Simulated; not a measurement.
The end point of a relaxation of Be from a randomly generated symmetric cell, a hypothetical structure. Computed with r2SCAN (plane waves to 500 eV, PAW, scalar-relativistic).

```xyz
2
Lattice="3.1231 0.0000 0.0000 -1.5615 2.7047 0.0000 0.0000 0.0000 2.3360" Properties=species:S:1:pos:R:3 pbc="T T T"
Be     1.5615     0.9016     0.5840
Be     0.0000     1.8031     1.7520
```

**Question.** Determine the symmetry and give the standard cell with its independent sites.

**Answer.** Space group P6₃/mmc (No. 194); a = 3.1231 Å, b = 3.1231 Å, c = 2.3360 Å, α = 90.00°, β = 90.00°, γ = 120.00°

| atom | site | symmetry | x | y | z |
|---|---|---|---|---|---|
| Be | 2d | -6m2 | 0.6667 | 0.3333 | 0.2500 |

**Question.** Give the shortest distances between elements (the closest pairs, up to four, under 3.6 Å).

**Answer.** Be–Be 2.15 Å.

The volume per atom is 9.87 Å³ and the density is 1.52 g/cm³. The band gap is zero (metallic). The density of states at the Fermi level comes out as about 0.21 states/eV/atom (0.05 eV Fermi–Dirac broadening, 17×17×20 k-mesh).

The run was done without spin polarisation.

The run could not lose the symmetry of its start. The end point shares its space group and occupied site type with ordinary hcp beryllium, but its c is shorter than its a, whereas the real metal has c well above a. Its density and density of states are therefore not those of ordinary beryllium.
